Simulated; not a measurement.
With DFT-PBEsol with PAW potentials, HfO₂ in the orthorhombic phase (Pbca; Hf on 8c, O on 8c, O on 8c) relaxes to a = 5.046 Å, b = 9.983 Å, c = 5.219 Å. O on 8c has 3 nearest neighbours from 2.04 Å (trigonal planar). Its formation energy from the elements is -3502 meV/atom, with no fitted shifts.

The Kohn–Sham gap is 4.23 eV (indirect). HSE06 on the same cell gives 6.00 eV. The electron mass is 0.94, 0.94, 2.2 mₑ (principal values).

The bulk modulus is 226 GPa. The elastic constants imply a Debye temperature near 496 K. Born charges are Hf +5.24, O -2.65 to -2.59 e.

The workflow started from a Materials Project entry (that database holds measured and hypothetical structures alike); the Crystallography Open Database files this formula in space group No. 61, but the cells were not matched. It is not the phase usual at ambient conditions (space group No. 14, 29). The PBEsol relaxation kept the symmetry of its start; whether a distortion lowers the energy is not shown. No spin polarisation was allowed. The references are the lowest solids computed at this level, not always the standard phases (solids in place of the gases). Scalar-relativistic: spin–orbit coupling is off unless named, which matters more the heavier the elements.

Potentials: the earlier of the program's two PAW sets. The files were generated under PBE; for other functionals the program regenerates the frozen cores, and for LDA and PBEsol the local potential too.
